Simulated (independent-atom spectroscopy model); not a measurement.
X-ray reflectivity of Ti / SrTiO₃

Model calculation of the specular X-ray reflectivity by Parratt recursion with Névot-Croce roughness and Henke factors; no beam divergence or background; θ is the grazing angle of incidence, not 2θ. Photon energy 8047.8 eV; layers from the top.

```
 layer  density (g/cm³)  thickness (nm)  roughness of its top (nm)
    Ti             3.98            2.88                       0.12
SrTiO₃             5.12       substrate                       0.54
```

| θ (°) | log₁₀ R |
| --- | --- |
| 0.1 | -0.02 |
| 0.15 | -0.03 |
| 0.2 | -0.05 |
| 0.25 | -0.08 |
| 0.3 | -0.16 |
| 0.35 | -0.93 |
| 0.4 | -1.43 |
| 0.45 | -1.80 |
| 0.5 | -2.10 |
| 0.55 | -2.37 |
| 0.6 | -2.60 |
| 0.65 | -2.80 |
| 0.7 | -2.97 |
| 0.75 | -3.12 |
| 0.8 | -3.23 |
| 0.85 | -3.31 |
| 0.9 | -3.38 |
| 0.95 | -3.44 |
| 1 | -3.49 |
| 1.05 | -3.54 |
| 1.1 | -3.58 |
| 1.15 | -3.63 |
| 1.2 | -3.68 |
| 1.25 | -3.73 |
| 1.3 | -3.78 |
| 1.35 | -3.83 |
| 1.4 | -3.89 |
| 1.45 | -3.95 |
| 1.5 | -4.02 |
| 1.55 | -4.08 |
| 1.6 | -4.15 |
| 1.65 | -4.22 |
| 1.7 | -4.29 |
| 1.75 | -4.36 |
| 1.8 | -4.43 |
| 1.85 | -4.50 |
| 1.9 | -4.57 |
| 1.95 | -4.63 |
| 2 | -4.70 |
| 2.05 | -4.75 |
| 2.1 | -4.81 |
| 2.15 | -4.86 |
| 2.2 | -4.90 |
| 2.25 | -4.94 |
| 2.3 | -4.98 |
| 2.35 | -5.02 |
| 2.4 | -5.05 |
| 2.45 | -5.08 |
| 2.5 | -5.11 |
| 2.55 | -5.14 |

The reflectivity stays below one half from 0.35° on. Away from its ends the grid shows no minima deeper than 0.02 in log₁₀ R, and log₁₀ R is -5.1 at 2.55°.
